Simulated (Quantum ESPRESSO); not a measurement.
Field gradients of Cs₂SnF₆ from PBE PAW (JTH datasets; density from pw.x of a modified build of Quantum ESPRESSO, gradients reconstructed from it by a script). The input of pw.x:

```
&CONTROL
  calculation = 'scf'
  prefix = 'x'
  pseudo_dir = './pseudo'
  outdir = './out'
  tprnfor = .true.
/
&SYSTEM
  ibrav = 0
  nat = 9
  ntyp = 3
  ecutwfc = 45
  ecutrho = 180
  occupations = 'fixed'
  nbnd = 41
/
&ELECTRONS
  conv_thr = 1e-11
/
ATOMIC_SPECIES
Cs 132.905 Cs.GGA_PBE-JTH.UPF
Sn 118.710 Sn.GGA_PBE-JTH.UPF
F 18.998 F.GGA_PBE-JTH.UPF
CELL_PARAMETERS angstrom
    6.241365807459     0.000000000000     0.000000000000
   -3.120682903730     5.405181343571     0.000000000000
    0.000000000000     0.000000000000     5.104080000000
ATOMIC_POSITIONS crystal
Cs     0.666667000000     0.333333000000     0.695913653300
Cs     0.333333666667     0.666666333333     0.304086346700
Sn     0.000000333333    -0.000000333333     0.000000000000
F      0.846457004333     0.153542995667     0.217519665300
F      0.153543662333     0.846456337667     0.782480334700
F      0.846457004333     0.692913008667     0.217519665300
F      0.153543662333     0.307086324667     0.782480334700
F      0.307086991333     0.153542995667     0.217519665300
F      0.692913675333     0.846456337667     0.782480334700
K_POINTS automatic
4 4 5 0 0 0
```
The cell was made here from a computed Materials Project entry: strained by +2 % along the unique axis and by -1 % across it, atoms relaxed (PBE without dispersion, pw.x of Quantum ESPRESSO, symmetry kept). The parent is Cs2SnF6 in P-3m1; whether this form has been observed was not checked. Stability against distortions was not tested.

Vzz is the sum of three terms, each taken along its main axis: the smooth valence density, the ions (nucleus and frozen core) with the augmentation charges of all other spheres, and the all-electron minus smooth density in the atom's own sphere. The split hangs on the datasets.  Cores are frozen. Against all-electron runs on small test molecules, this scheme's |Vzz| missed by −6 to +4 % (−29 % in KF) on F. Cs, Sn had no test against all-electron runs. Spin–orbit coupling is left out, a limit on Cs, Sn.

| site | smooth valence density | ions and other spheres | own sphere | Vzz (a.u.) |
|---|---|---|---|---|
| Cs (atoms 1, 2) | 0.033 | -0.034 | [?] | [?] |
| Sn (atom 3) | 0.041 | -0.041 | [?] | [?] |
| F (atoms 4, 5, 6, 7, 8, 9) | -0.097 | 0.312 | [?] | [?] |

**Question.** Fill in the missing entries.

**Answer.** 
- Cs (atoms 1, 2), own sphere: 0.069
- Cs (atoms 1, 2), Vzz (a.u.): 0.069
- Sn (atom 3), own sphere: 0.242
- Sn (atom 3), Vzz (a.u.): 0.242
- F (atoms 4, 5, 6, 7, 8, 9), own sphere: 0.995
- F (atoms 4, 5, 6, 7, 8, 9), Vzz (a.u.): 1.210
